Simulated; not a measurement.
Sr (bcc (W type), space group No. 229) at seven volumes, LDA (plane waves, PAW), scaled uniformly. One row is withheld.

```csv
V (Å³/atom),P (GPa)
43.471,1.54
44.904,0.97
46.337,0.45
47.770,0.00
49.203,?
50.636,-0.76
52.069,-1.07
```

Question: Fit the shown pressures and predict the withheld one.

Answer: Third-order Birch–Murnaghan: P = (3/2)B₀(x^(7/2) − x^(5/2))[1 + (3/4)(B′ − 4)(x − 1)] with x = (V₀/V)^(2/3). Least squares on the six rows gives V₀ = 47.769 Å³/atom, B₀ = 14.21 GPa, B′ = 3.04. At V = 49.203, x = 0.9805 and P = -0.40 GPa. The run itself gave -0.40 GPa.

Space group Im-3m (bcc (W type)). This is a known high-temperature phase of the composition, computed here at zero pressure and temperature. The LDA relaxation kept the symmetry of its start; its stability against distortions is not shown here. The volume lies well below that of the measured cell of this phase: LDA binds strontium too tightly, and the measured cell is also expanded by heat, which this static calculation leaves out.

Potentials: the earlier of the program's two PAW sets. The files were generated under PBE; for other functionals the program regenerates the frozen cores, and for LDA and PBEsol the local potential too.
